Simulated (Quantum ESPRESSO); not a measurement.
Field gradients of LuVO₄ from PBE PAW (JTH datasets; density from pw.x of a modified build of Quantum ESPRESSO, gradients reconstructed from it by a script). The input of pw.x:

```
&CONTROL
  calculation = 'scf'
  prefix = 'x'
  pseudo_dir = './pseudo'
  outdir = './out'
  tprnfor = .true.
/
&SYSTEM
  ibrav = 0
  nat = 12
  ntyp = 3
  ecutwfc = 45
  ecutrho = 180
  occupations = 'fixed'
  nbnd = 66
/
&ELECTRONS
  conv_thr = 1e-11
/
ATOMIC_SPECIES
Lu 174.967 Lu.GGA_PBE-JTH.UPF
V 50.941 V.GGA_PBE-JTH.UPF
O 15.999 O.GGA_PBE-JTH.UPF
CELL_PARAMETERS angstrom
   -3.487195000000     3.487195000000     3.104285000000
    3.487195000000    -3.487195000000     3.104285000000
    3.487195000000     3.487195000000    -3.104285000000
ATOMIC_POSITIONS crystal
Lu     0.750000000000     0.250000000000     0.500000000000
Lu    -0.000000000000    -0.000000000000     0.000000000000
V      0.500000000000     0.500000000000     0.000000000000
V      0.250000000000     0.750000000000     0.500000000000
O      0.072580000000     0.760810000000     0.688230000000
O      0.510810000000     0.322580000000     0.188230000000
O      0.072580000000     0.384350000000     0.311770000000
O      0.134350000000     0.322580000000     0.811770000000
O      0.677420000000     0.865650000000     0.188230000000
O      0.239190000000     0.927420000000     0.311770000000
O      0.677420000000     0.489190000000     0.811770000000
O      0.615650000000     0.927420000000     0.688230000000
K_POINTS automatic
5 5 5 0 0 0
```
The geometry is a computed Materials Project entry, not a measured one. It is LuVO4 in I4₁/amd; whether this form has been observed was not checked. Stability against distortions was not tested. Forces on the atoms reach 0.38 eV/Å at this level. The run has no spin polarisation.

Vzz is the sum of three terms, each taken along its main axis: the smooth valence density, the ions (nucleus and frozen core) with the augmentation charges of all other spheres, and the all-electron minus smooth density in the atom's own sphere. The split hangs on the datasets.  Cores are frozen. Against all-electron runs on small test molecules, this scheme's |Vzz| missed by −2 to +6 % on O. Lu, V had no test against all-electron runs. Spin–orbit coupling is left out, a limit on Lu. Where η passes 0.9 the sign of Vzz means little.

```json
[
 {"site": "Lu (atoms 1, 2)", "smooth valence density": "-0.047", "ions and other spheres": "0.044", "own sphere": "[?]", "Vzz (a.u.)": "[?]"},
 {"site": "V (atoms 3, 4)", "smooth valence density": "-0.244", "ions and other spheres": "0.253", "own sphere": "[?]", "Vzz (a.u.)": "[?]"}
]
```

### Question
Complete the blanks.

### Answer

- Lu (atoms 1, 2), own sphere: 1.728
- Lu (atoms 1, 2), Vzz (a.u.): 1.725
- V (atoms 3, 4), own sphere: -0.428
- V (atoms 3, 4), Vzz (a.u.): -0.420
